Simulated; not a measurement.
# Ni as a free-standing sheet: computed properties

Ni:
```
Ni
1.0
    2.32098     0.00000     0.00000
   -1.16049     2.01003     0.00000
    0.00000     0.00000    26.00000
Ni
1
Direct
  0.00000   0.00000   0.50000
```
The run is spin-polarised; directions of the spins, atom by atom: ↑.
Free-standing layer in the xy plane with vacuum along z and no interaction between images.

Method: plane-wave PAW r²SCAN+D4. Lattice and atoms are relaxed at this level; other levels are named.

Structure:

In-plane lattice: a = 2.321 Å
Distance between the outermost nuclei: 0.00 Å

Electronic structure:

* **Electronic character**: metallic
* **Work function**: 5.42 eV

Magnetism:

Magnetic order: ferromagnetic
Net moment: 0.88 μB per atom

Space group P6/mmm (flat triangular-type). The layer was typed in or built on a layer type; whether it exists free-standing was not checked. It is flat by the symmetry kept. The r²SCAN+D4 relaxation kept the symmetry of its start; its stability against distortions is not shown here. Magnetic state: ferromagnetic, chosen from 2 collinear starts compared on coarse meshes (ties went to the first, and starts can fall back to one state), not a proven ground state. Other orbital occupations within this spin state were not tried. For itinerant 3d metals, meta-GGAs of the SCAN family and hybrids are commonly reported to give too large moments. The pairwise dispersion correction was not fitted to metals.

Potentials: the later of the program's two PAW sets.
